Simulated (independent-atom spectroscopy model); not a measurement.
## CeSi₃Rh: electron backscattering and penetration

Material: CeSi₃Rh, density 6.207 g/cm³ (from a DFT-relaxed cell). Monte Carlo simulation with 6000 electron tracks, free-atom Dirac elastic cross sections and the Joy-Luo stopping power; no straggling, secondaries or channelling.

Beam tilt 0° from the normal.

| beam (keV) | backscatter coefficient | mean exit energy / beam energy | depth holding 99 % of tracks (nm) | median deposition depth (nm) | radius holding 90 % of exits (nm) |
| --- | --- | --- | --- | --- | --- |
| 25 | 0.35 | 0.72 | 2200 | 650 | 1100 |
| 30 | 0.37 | 0.72 | 3000 | 870 | 1600 |
| 50 | 0.36 | 0.72 | 6700 | 2000 | 3700 |

Run: 4.2 s of CPU time on 1 thread of Intel(R) Xeon(R) Processor @ 2.60GHz (shared host), peak memory 0.87 GiB.
